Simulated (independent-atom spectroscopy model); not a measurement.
Li₅V₂Fe₃O₁₀: electron backscattering and penetration

Material: Li₅V₂Fe₃O₁₀, density 4.103 g/cm³ (from a DFT-relaxed cell). Monte Carlo simulation with 6000 electron tracks, free-atom Dirac elastic cross sections and the Joy-Luo stopping power; no straggling, secondaries or channelling.

Beam tilt 30° from the normal.

| beam (keV) | backscatter coefficient | mean exit energy / beam energy | depth holding 99 % of tracks (nm) | median deposition depth (nm) | radius holding 90 % of exits (nm) |
| --- | --- | --- | --- | --- | --- |
| 20 | 0.23 | 0.65 | 2100 | 700 | 1400 |
| 25 | 0.23 | 0.64 | 3100 | 1000 | 2000 |
| 30 | 0.23 | 0.65 | 4200 | 1400 | 2600 |

Run: 2.1 s of CPU time on 1 thread of Intel(R) Xeon(R) Processor @ 2.60GHz (shared host), peak memory 0.87 GiB.
